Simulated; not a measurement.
This cell of TiBe2 (cubic Laves, MgCu2 type) is off equilibrium:

```
TiBe2
1.0
    0.00000     3.27163     3.27163
    3.27163     0.00000     3.27163
    3.27163     3.27163     0.00000
Ti Be
2 4
Direct
  0.75000   0.75000   0.75000
  0.50000   0.50000   0.50000
  0.12500   0.62500   0.12500
  0.12500   0.12500   0.12500
  0.62500   0.12500   0.12500
  0.12500   0.12500   0.62500
```

Calculation: PBEsol (plane waves to 420 eV, PAW, scalar-relativistic). k mesh 13×13×13 (Γ-centred), Fermi-Dirac smearing 0.05 eV. The energy includes the smearing's −TS. Stress and pressure are positive under compression. This structure of TiBe2 comes from the Materials Project and wasn't matched to a measured cell, so whether it has been observed is unchecked. TiBe2 is run without spin polarisation. TiBe2 was relaxed with its symmetry unable to fall.

**Question.** What is the stress tensor (GPa)?

**Answer.** 
```
   -9.0      0.0      0.0
    0.0     -9.0      0.0
    0.0      0.0     -9.0
```
The pressure, a third of the trace, is -9.0 GPa.

**Question.** It is the relaxed cell scaled evenly to V/V₀ = 1.083, atoms relaxed where free. What is its energy relative to the relaxed cell?

**Answer.** 27 meV/atom.

(A scan under strain: stresses follow from slopes of the energy per volume, elastic moduli from its curvatures.)
